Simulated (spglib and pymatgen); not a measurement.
Input:

```
GaS
1.0
    3.59325     0.00000     0.00000
   -1.79663     3.11185     0.00000
    0.00000     0.00000    16.01466
Ga S
4 4
Direct
  0.33333   0.66667   0.32645
  0.66667   0.33333   0.67355
  0.66667   0.33333   0.82645
  0.33333   0.66667   0.17355
  0.33333   0.66667   0.89315
  0.66667   0.33333   0.10685
  0.66667   0.33333   0.39315
  0.33333   0.66667   0.60685
```

**Question.** Reduce this cell to its standard setting and name the space group.

**Answer.** Hexagonal, point group 6/mmm, Pearson symbol hP8; the primitive cell holds 8 atoms. Sites, in one of the equivalent choices of origin:

Space group P6₃/mmc (No. 194); a = b = 3.593 Å, c = 16.015 Å, α = β = 90.00°, γ = 120.00°

| atom | site | symmetry | x | y | z |
|---|---|---|---|---|---|
| Ga | 4f | 3m. | 0.3333 | 0.6667 | 0.1735 |
| S | 4f | 3m. | 0.6667 | 0.3333 | 0.1069 |

Structure: Materials Project mp-2507, relaxed with DFT. By spglib and pymatgen, symprec 0.01 Å.
